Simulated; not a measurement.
Crystals of one structure type (rock salt) and one family of elements, relaxed and computed with PBEsol (plane waves, PAW).

```
crystal  K_Hill (GPa)  G_Hill (GPa)
-------  ------------  ------------
KI               12.2           6.1
KBr              15.4             ?
NaI              17.1           9.2
KCl              18.5          10.0
NaBr             21.5          12.2
LiI              22.6          15.0
CsF              25.4          10.6
```

Question: Fit a straight line to ln G against ln K and predict the withheld value.

Answer: Least squares on the 6 shown rows: ln G = 1.01 × ln K + (-0.659), with a scatter of 14 %. For KBr this gives 8.2. The run itself gave 8.2, within the scatter.

All cells were relaxed under the symmetry of their starts (and spin orders); stability against distortions was not tested throughout. Spin–orbit coupling is left out wherever it is not named.

Potentials: the later of the program's two PAW sets.
